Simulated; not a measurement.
Te2Pt:
Space group P-3m1 (No. 164); a = b = 4.088 Å, c = 5.394 Å, α = β = 90.00°, γ = 120.00°

```csv
atom,site,symmetry,x,y,z
Te,2d,3m.,0.3333,0.6667,0.2526
Pt,1a,-3m.,0.0000,0.0000,0.0000
```

This is the PBE-relaxed structure.

Question: All from DFT-PBE with PAW potentials, unless another level is named. Give the electronic character.

Answer: metallic (no gap).

Question: Give the density of states at the Fermi level.

Answer: 0.41 states/eV per atom (mean over ±0.08 eV).

Question: What about the formation energy from the elements (no fitted shifts)?

Answer: -0.39 eV/atom.

Symmetry was held in the PBE relaxation. The run is not spin-polarised. A crystal of weakly bound layers computed without a dispersion correction: the cell and the soft elastic constants depend strongly on that. The references are the lowest solids computed at this level, not always the standard phases. Scalar-relativistic: spin–orbit coupling is off unless named, which matters more the heavier the elements.

Potentials: the later of the program's two PAW sets.
